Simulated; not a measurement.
SnC$_{2}$:
```
CELL_PARAMETERS angstrom
      5.03484     0.00000     0.00000
      0.00000     5.03484     0.00000
      0.00000     0.00000    29.00000
ATOMIC_POSITIONS crystal
  Sn 0.00000 0.00000 0.50000
  Sn 0.50000 0.50000 0.50000
  C  0.09386 0.59386 0.52378
  C  0.90614 0.40614 0.52378
  C  0.59386 0.90614 0.47622
  C  0.40614 0.09386 0.47622
```
The layer is periodic in x and y and isolated along z.

Relaxed with PBE.

Tabulate the total density of states from PBE in a plane-wave PAW code.

States/eV per cell of 6 atoms, means over 0.25 eV bins, energy of the bin centre from the valence-band maximum.

```tsv
E (eV)	total
-7.85	0.40
-7.60	0.96
-7.35	1.11
-7.10	1.20
-6.85	1.27
-6.60	1.41
-6.35	1.71
-6.10	2.02
-5.85	2.53
-5.60	1.91
-5.35	1.39
-5.10	0.12
-4.85	2.91
-4.60	3.23
-4.35	3.55
-4.10	3.73
-3.85	4.98
-3.60	2.67
-3.35	4.58
-3.10	6.46
-2.85	3.36
-2.60	1.01
-2.35	0.71
-2.10	0.72
-1.85	0.77
-1.60	0.87
-1.35	0.97
-1.10	1.26
-0.85	1.70
-0.60	2.67
-0.35	1.32
-0.10	0.47
0.15	0.00
0.40	0.00
0.65	0.00
0.90	3.98
1.15	3.74
1.40	1.90
1.65	1.44
1.90	2.43
2.15	3.90
2.40	5.62
2.65	1.98
2.90	2.17
3.15	3.86
3.40	0.97
3.65	0.07
3.90	3.67
```

Space group P-42_1m (buckled pentagonal (penta-graphene)-type). The layer was typed in or built on a layer type; whether it exists free-standing was not checked. Symmetry was held in the PBE relaxation; its stability against distortions is not shown here. Spin–orbit coupling is left out wherever it is not named.

Potentials: the later of the program's two PAW sets.
